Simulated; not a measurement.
hypothetical Ge (space group Pm-3n)

```yaml
crystal:
  lattice:
    - [5.41705, 0.00000, 0.00000]
    - [0.00000, 5.41705, 0.00000]
    - [0.00000, 0.00000, 5.41705]
  atoms:
    - { symbol: Ge, position: [0.25000, 0.00000, 0.50000] }
    - { symbol: Ge, position: [0.75000, 0.00000, 0.50000] }
    - { symbol: Ge, position: [0.00000, 0.50000, 0.25000] }
    - { symbol: Ge, position: [0.00000, 0.50000, 0.75000] }
    - { symbol: Ge, position: [0.50000, 0.25000, 0.00000] }
    - { symbol: Ge, position: [0.50000, 0.75000, 0.00000] }
    - { symbol: Ge, position: [0.00000, 0.00000, 0.00000] }
    - { symbol: Ge, position: [0.50000, 0.50000, 0.50000] }
```

The volume is varied about the relaxed value V₀ at fixed cell shape. Symmetry pins the atoms to their sites.

The numbers are results of PBE (plane waves to 420 eV, PAW, scalar-relativistic), not measurements. k mesh 9×9×9 (Γ-centred), Fermi-Dirac smearing 0.05 eV. Stress and pressure are positive under compression. Ge was placed on the given prototype; in this space group it isn't among the measured cells at hand, so it is a hypothetical phase, unless it forms under other conditions; the measured ambient cells at hand have space group No. 227. Ge was relaxed with its symmetry unable to fall.

At one point of the scan the stress tensor (GPa) is:

```
    5.7      0.0      0.0
    0.0      5.7      0.0
    0.0      0.0      5.7
```

Question: Which point is it?
A. V/V₀ = 0.900
B. V/V₀ = 0.950
C. V/V₀ = 0.925
D. V/V₀ = 0.975

Answer: C, V/V₀ = 0.925

(Under strain, the slope of the energy per volume gives the stress and its curvature an elastic modulus.)
